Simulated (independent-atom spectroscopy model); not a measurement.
X-ray reflectivity of InP / CaF₂ / MgO

Model calculation of the specular X-ray reflectivity by Parratt recursion with Névot-Croce roughness and Henke factors; no beam divergence or background; θ is the grazing angle of incidence, not 2θ. Photon energy 8047.8 eV; layers from the top.

```
layer  density (g/cm³)  thickness (nm)  roughness of its top (nm)
  InP             4.49              30                       0.43
 CaF₂             3.06            10.8                       0.63
  MgO             3.58       substrate                       0.79
```

(θ (°), log₁₀ R): (0.070, -0.02), (0.090, -0.02), (0.110, -0.03), (0.130, -0.04), (0.150, -0.04), (0.170, -0.05), (0.190, -0.06), (0.210, -0.08), (0.230, -0.10), (0.250, -0.12), (0.270, -0.20), (0.290, -0.31), (0.310, -0.69), (0.330, -1.08), (0.350, -0.99), (0.370, -1.16), (0.390, -1.50), (0.410, -1.69), (0.430, -1.69), (0.450, -1.73), (0.470, -1.81), (0.490, -1.89), (0.510, -2.05), (0.530, -2.29), (0.550, -2.40), (0.570, -2.27), (0.590, -2.18), (0.610, -2.26), (0.630, -2.51), (0.650, -2.85), (0.670, -2.83), (0.690, -2.63), (0.710, -2.58), (0.730, -2.67), (0.750, -2.87), (0.770, -3.05), (0.790, -3.09), (0.810, -3.07), (0.830, -3.07), (0.850, -3.07), (0.870, -3.08), (0.890, -3.14), (0.910, -3.27), (0.930, -3.48), (0.950, -3.56), (0.970, -3.42), (0.990, -3.30), (1.010, -3.30), (1.030, -3.45), (1.050, -3.70)

The reflectivity stays below one half from 0.29° on. Away from its ends the grid shows 5 minima deeper than 0.02 in log₁₀ R, and log₁₀ R is -3.7 at 1.05°.
